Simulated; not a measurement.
Each is relaxed and computed with plane-wave PAW r²SCAN. Which is the only metal?
A) BN, zinc blende
B) B2O3, P3_121 (B on 6c, O on 6c, O on 3a)
C) YbBPd3, cubic perovskite
D) Mg2BBrN2, C2/c (Mg on 8f, B on 4e, Br on 4e, N on 8f)

C, YbBPd3, cubic perovskite. YbBPd3: metal; BN: gap 5.00 eV (indirect); B2O3: gap 7.35 eV (indirect); Mg2BBrN2: gap 3.97 eV (indirect). Caveat: open 4f shells can settle in a state that is not the lowest. Spin orders computed, not proven ground states: YbBPd3, cubic perovskite ferromagnetic. Standing as an ambient phase not checked: YbBPd3, cubic perovskite; B2O3, P3_121 (B on 6c, O on 6c, O on 3a); Mg2BBrN2, C2/c (Mg on 8f, B on 4e, Br on 4e, N on 8f). All cells were relaxed under the symmetry of their starts (and spin orders); stability against distortions was not tested throughout. No Hubbard U is applied. Scalar-relativistic: spin–orbit coupling is off unless named, which matters more the heavier the elements.

Potentials: the later of the program's two PAW sets.
